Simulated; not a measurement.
Each is relaxed and computed with HSE06 in a plane-wave PAW code. Which is the only one with a gap?
A. Ti3Ge, Fm-3m (Ge on 4a, Ti on 4b, Ti on 8c)
B. SrTiO3, cubic perovskite
C. Ti3Si, Fm-3m (Si on 4a, Ti on 4b, Ti on 8c)
D. TiGe, rock salt

B, SrTiO3, cubic perovskite. SrTiO3: gap 3.36 eV (indirect; somewhat too wide, since the 5×5×5 k-mesh can't hold both Γ and R, where the band edges lie); Ti3Si: metal; Ti3Ge: metal; TiGe: metal. Constructed cells (a structure type filled with these elements, in neither database checked): TiGe, rock salt. Standing as an ambient phase not checked: Ti3Si, Fm-3m (Si on 4a, Ti on 4b, Ti on 8c); Ti3Ge, Fm-3m (Ge on 4a, Ti on 4b, Ti on 8c). All cells were relaxed under the symmetry of their starts (and spin orders); stability against distortions was not tested throughout. Rows with no word on spin ran without spin polarisation. Spin–orbit coupling is left out wherever it is not named.

Potentials: the later of the program's two PAW sets.
